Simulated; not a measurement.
**CdHgS2, settings compared**

Launch command:

```bash
dft run input.yaml --threads 1 --pin off --max-ram 2560MiB --backend cpu --events-out ev --progress --plain --runs-dir out
```

Input:

```yaml
crystal:
  lattice:
    - [1.815843, 3.14513, 0.0]
    - [-1.815843, 3.14513, 0.0]
    - [0.0, 0.0, 6.785127]
  atoms:
    - { symbol: Cd, position: [0.0, 0.0, 0.0] }
    - { symbol: Hg, position: [0.0, 0.0, 0.5] }
    - { symbol: S, position: [0.3333, 0.3334, 0.245] }
    - { symbol: S, position: [0.6667, 0.6666, 0.755] }
  symmetry: { tolerance: 0.0003 }
kpoints:
  mp_grid: { grid: [6, 6, 3], shift: [0, 0, 0] }
magnetization:
  spin_polarized: false
scf:
  occupations: { method: fermi_dirac, width: 0.128 }
hamiltonian:
  pseudopotentials: { kind: paw }
  xc: r2scan
basis:
  ecutwfc: 500
output:
  forces: true
  stress: true
  eigenvalues: true
```

Origin of the cell: a known structure type with other elements, at an estimated volume, so it need not be a known compound.

Output of this run (shortened):

```
Warning: the atoms were moved onto the symmetric positions of the space group found under crystal.symmetry.tolerance 3.0e-4 (fractional; no operation is sought that the atoms, as they stand i […]
Pseudopotentials: kind: paw
Pseudopotential: Cd, paw, valence charge 20, recommended cutoff 500 eV (meta_gga), Cd.paw
Pseudopotential: Hg, paw, valence charge 20, recommended cutoff 500 eV (meta_gga), Hg.paw
Pseudopotential: S, paw, valence charge 6, recommended cutoff 500 eV (meta_gga), S.paw
Functional definition: r2SCAN
  exchange = r2scan_x(k0 = k0, k1 = k1, a1 = a1)
  correlation = r2scan_c
Crystal: 4 atoms, lattice volume = 77.501 Å³
Basis set: ecut = 500 eV, 1969 PW (Γ), exchange–correlation on 108×108×200 points (64 copies of the dense FFT grid, shifted against one another)
Bands: 32, of which v1, the nominal top of the filled ones, is band 26 counted from 1 (25 counted from 0)
[… 12 lines left out …]
Initial density: superposition of atomic densities (neutral atoms: chi_scale 0, normalization atom), corrected by the library's trained network
Functional: x = r2scan, c = r2scan; τ floored in thin density (d = 2e-4 eV/Å³)
SCF iter   1: F=—  HF=-23908.607007 eV  Δρ=8.40e-3  dr2=3.31e-2  dr2_τ=4.38e-2
SCF iter   2: F=—  HF=-23908.631626 eV  Δρ=4.86e-3  dr2=1.11e-2  dr2_τ=1.30e-3  defer=4
SCF iter   3: F=—  HF=-23908.632621 eV  Δρ=7.29e-4  dr2=4.74e-4  dr2_τ=4.48e-5  defer=4
SCF iter   4: F=—  HF=-23908.632710 eV  Δρ=2.35e-4  dr2=6.10e-5  dr2_τ=1.04e-6  defer=4
SCF iter   5: F=—  HF=-23908.632732 eV  Δρ=7.15e-5  dr2=4.79e-6  dr2_τ=2.25e-7  defer=4
SCF iter   6: F=—  HF=-23908.632733 eV  Δρ=2.62e-5  dr2=8.17e-7  dr2_τ=3.24e-8  defer=4
SCF iter   7: F=-23908.632733 eV  HF=-23908.632733 eV  Δρ=8.41e-6  dr2=5.84e-8  dr2_τ=3.81e-9
SCF 1 converged in 7 iterations: F = -23908.632733 eV  dr2 = 5.84e-8
SCF converged after 7 iterations
Free energy (F): -23908.632733 eV
Harris-Foulkes:  -23908.632733 eV  (|F-HF|=8.19e-9)
Internal energy: -23908.607668 eV  (E = F + TS)
E sigma→0 (E₀):  -23908.620200 eV
Entropy (-TS):   -0.025065 eV (-6.266 meV/atom)
Fermi energy:    11.739366 eV
--- Per-component energies (eV) ---
  E_band       = -863.229139
  E_kinetic    = 1325.365930
  E_local      = -6390.876548  (includes V_loc(G=0)·N_el)
  E_nonlocal   = 168.997863
  E_hartree    = 2872.614933
  E_xc         = -560.623933
  E_vxc        = -724.329906  (∫ρ·V_xc dr)
  E_paw        = -15297.899237  (= ΣΔE_a)
  E_vpaw       = -1032.941991  (= ΣTr[D̂ρ^β])
  E_aug_tail   = 0.000400  (compensation charges beyond the density's cutoff)
  E_vtau       = 45.325834  (kinetic-family band-sum trace: ∫τ·v_τ [+ j·A + Jᵃ·Aᵃ] dr)
  E_ewald      = -6025.253842
  E_core_change = -0.933232  (= ΣΔE_core)
  E_smearing   = -0.025065  (= −TS)
  Σ components = -23908.632733   (vs F -23908.632733, Δ=0.00e0)
--- Forces (eV/Å), atoms counted from 1 ---
  atom   1  Cd    -0.000000     0.000000     0.000000
  atom   2  Hg     0.000000     0.000000     0.000000
  atom   3  S     -0.000000    -0.000000    -0.060645
  atom   4  S     -0.000000     0.000000     0.060645
  max |Σ_I F_I| component: 3.70e-17 eV/Å
--- Stress (GPa, compression-positive) ---
        9.684156       0.000000       0.000000
        0.000000       9.684156       0.000000
        0.000000       0.000000       2.402365
  P = ⅓ Tr σ = 7.2569 GPa (72.569 kbar)
```

The same input was run again with these changes:

1. `scf.occupations.width` 0.128 → default; `scf.occupations.method` fermi_dirac → tetrahedron_uncorrected
2. `scf.algorithm` default → density_mixing; `hamiltonian.dispersion` default → d3bjatm
3. `scf.occupations.method` fermi_dirac → cold; `scf.occupations.width` 0.128 → 0.005; `hamiltonian.pseudopotentials` { kind: paw } → { kind: nc, accuracy: standard }
4. `crystal.lattice` scaled; `scf.max_iter` default → 100

```json
{"run": "base", "end": "converged", "SCF iterations": "7", "P (GPa)": "7.26", "max force component (eV/Å)": "0.061", "moment (μB)": "–", "ΔE(σ→0) (meV/atom)": "0"}
{"run": "1", "end": "converged", "SCF iterations": "7", "P (GPa)": "7.31", "max force component (eV/Å)": "0.039", "moment (μB)": "–", "ΔE(σ→0) (meV/atom)": "3.38"}
{"run": "2", "end": "converged", "SCF iterations": "7", "P (GPa)": "6.15", "max force component (eV/Å)": "0.061", "moment (μB)": "–", "ΔE(σ→0) (meV/atom)": "–"}
{"run": "3", "end": "converged", "SCF iterations": "8", "P (GPa)": "5.95", "max force component (eV/Å)": "0.121", "moment (μB)": "–", "ΔE(σ→0) (meV/atom)": "–"}
{"run": "4", "end": "converged", "SCF iterations": "19", "P (GPa)": "-0.28", "max force component (eV/Å)": "0.086", "moment (μB)": "–", "ΔE(σ→0) (meV/atom)": "–"}
```

Energies are compared only where functional, datasets, charge and starting cell are the same.

Not properties of the system: run 4 (a lattice typed in bohr).

Caveats of the base run: no spin-orbit coupling, though heavy elements are present; the k mesh is coarse if the cell is a metal.

Run 3: the cutoff lies below the datasets' advice; the norm-conserving files were made for PBE, not for this functional.

The base run ran for 6.9 s on 1 thread of AMD EPYC 7R43 64-Core Processor (Zen 3), with other jobs on the host, peak memory 0.58 GiB, from the program's own first density.
